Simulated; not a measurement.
LiAt (space group P6_3/mmc, from a cell of LiI), explained

Level of theory: DFT, PBEsol, scalar-relativistic, no spin polarisation; plane waves to 600 eV with PAW datasets, Γ-centred 6×6×4 mesh, 0.05 eV Gaussian smearing. The datasets are the program's generated set soft_2.

The structure was built from a prototype; whether the compound forms in it isn't claimed.

The relaxed structure (symmetry read at 0.01 Å). The structure is hexagonal, space group P6_3/mmc (No. 194). The conventional cell has a = 4.300 Å, b = 4.300 Å, c = 7.060 Å, α = 90.00°, β = 90.00°, γ = 120.00°. At (site symmetry -6m2) has 6 Li at 3.05 Å as nearest neighbours. Li (site symmetry -3m) has 6 At at 3.05 Å as nearest neighbours. (Neighbours are counted to 15 % beyond the shortest distance.)

Should it be a metal or an insulator?

Formal charges At⁻, Li⁺ balance and leave closed shells on every ion, so a band insulator is expected, and the gap is 2.78 eV.

What kind of gap is it?

It is indirect by only 0.02 eV, as good as direct: 2.78 eV. Within 0.6 eV of the edges the projected states are 99 % At 6p at the top of the valence band and 70 % Li 2s at the bottom of the conduction band. Crossing the gap moves an electron from the anion's filled p shell to the metal's empty orbitals, as in ionic insulators.

How stiff is it, in energy terms?

B0·V0 = 21.0 GPa × 28.27 Å³ = 3.71 eV/atom sets the scale: near the minimum ΔE ≈ ½ B0 V0 x², with x = V/V0 − 1, and a pressure of 0.21 GPa squeezes the volume by about 1 %. At the ends of the curve: x = −4.0 % predicts 3.0 meV/atom and the run gives 3.2; x = +4.0 % predicts 2.9 meV/atom and the run gives 2.7. Compression costs more and expansion less than the parabola says, since the crystal stiffens as it shrinks; B0′ measures that.

Which Debye temperature follows from the elastic moduli?

K = 21 GPa and G = 11.3 GPa (Hill). With a density of 6.373 g/cm³ (mean mass 108.5 u, 28.26 Å³/atom), K = 20.99 and G = 11.30 GPa from the unrounded constants, v_l = √((K + 4G/3)/ρ) = 2380 m/s and v_t = √(G/ρ) = 1330 m/s. The mean [(1/v_l³ + 2/v_t³)/3]^(−1/3) is 1480 m/s, and θ_D = (ħ/k_B)(6π²/V)^(1/3) v_m ≈ 145 K, with V the volume an atom.

All results together:

- Volume: 28.26 Å³/atom
- Band gap: 2.78 eV
- Smallest direct gap: 2.80 eV
- Formation energy from the elements (0 K, uncorrected): -1.02 eV/atom
- Bulk modulus (Birch–Murnaghan): 21 GPa
- Pressure derivative B0′: 4.5
- Shear modulus (Hill): 11.3 GPa
- Young's modulus: 29 GPa
- Poisson's ratio: 0.27
- Elastically stable: yes

Semilocal functionals underestimate band gaps, commonly by a third or more. These numbers lack spin–orbit coupling. The cutoff lies a little under the one recommended for one of the datasets.

Wall times with 4 atoms in the input, where recorded: PBEsol fixed-volume relaxation (4 runs), 3.1 to 3.5 s each; PBEsol single point, 9 s; PBEsol elastic-constant run, 30 s. They ran on 4 threads (processor not recorded). Launch command: `dft run input.yaml --threads 4 --pin off --max-ram 4096MiB --backend cpu --events-out ev --progress --plain --runs-dir out`. The times give a sense of scale, and aren't a controlled comparison. The program was a development build.
